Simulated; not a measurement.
A: InN (zinc blende), a = b = c = 4.999 Å, α = β = γ = 90.00°
B: SnTe (rock salt), a = b = c = 6.370 Å, α = β = γ = 90.00°
C: hypothetical TaGe2 (fluorite), a = 6.2302 Å, b = 6.2302 Å, c = 6.2302 Å, α = 90.00°, β = 90.00°, γ = 90.00°

Scan: energy against volume (even scaling of the relaxed cell, symmetry kept). All come from one method, each on a k mesh of its own. All were relaxed with their symmetry unable to fall. At this level the bands of InN touch or barely overlap; measurements give the solid a gap. Spin-orbit coupling is left out. TaGe2 is run without spin polarisation. TaGe2 was placed on the fluorite prototype; in this space group it isn't among the measured cells at hand, so it is a hypothetical phase, unless it forms under other conditions.

Put the candidates in order of bulk modulus (fitted), lowest first, for r2SCAN (plane waves to 500 eV, PAW, scalar-relativistic).

B (44.1 GPa), C (108 GPa), A (140 GPa)

(Under strain, the slope of the energy per volume gives the stress and its curvature an elastic modulus.)
